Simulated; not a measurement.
CuI:
```
CELL_PARAMETERS angstrom
      4.16147     0.00000     0.00000
     -2.08073     3.60394     0.00000
      0.00000     0.00000     9.51325
ATOMIC_POSITIONS crystal
  Cu 0.49986 0.00000 0.33333
  Cu 0.00000 0.49986 0.66667
  Cu 0.50014 0.50014 0.00000
  I  0.49997 0.00000 0.83333
  I  0.00000 0.49997 0.16667
  I  0.50003 0.50003 0.50000
```

Relaxed with PBEsol. Special points in fractions of this cell's reciprocal vectors: Γ (0.000, 0.000, 0.000); M (0.500, 0.000, 0.000); K (0.333, 0.333, 0.000); A (0.000, 0.000, 0.500); L (0.500, 0.000, 0.500); H (0.333, 0.333, 0.500).

Task: List the band energies nearest the valence-band maximum at these points for the unnamed program at the PBEsol level (PAW).

Result: In eV from the valence-band maximum; about four levels below and three above (degenerate sets whole), none deeper than 8.9 eV; points with the same levels are listed once.

```json
[
 {"k": "Γ", "below": "-1.35 -1.35 -0.58 -0.58 -0.55", "above": "0.65 2.62 2.62"},
 {"k": "M", "below": "-1.59 -1.50 -1.27 -1.15", "above": "1.53 2.10 2.40"},
 {"k": "K", "below": "-1.82 -1.82 -1.70 -1.30 -1.30", "above": "1.53 2.62 2.62"},
 {"k": "A", "below": "-1.37 -1.37 -1.22 0.00", "above": "2.00 2.00 2.54"},
 {"k": "L", "below": "-1.57 -1.43 -1.42 -1.25", "above": "1.31 2.20 2.74"},
 {"k": "H", "below": "-1.89 -1.89 -1.47 -0.90", "above": "2.64 2.87 2.87"}
]
```

Space group P6_422. The start of the workflow was typed in or built on a structure type; neither database checked (COD, Materials Project) lists it. It is not the phase usual at ambient conditions (space group No. 216). The PBEsol relaxation kept the symmetry of its start; whether a distortion lowers the energy is not shown. The workflow began spin-polarised and lost its moments. Point labels and valley counts follow the cell and symmetry of the run, lower than the named group. Spin–orbit coupling is left out wherever it is not named.

Potentials: the earlier of the program's two PAW sets. The files were generated under PBE; for other functionals the program regenerates the frozen cores, and for LDA and PBEsol the local potential too.
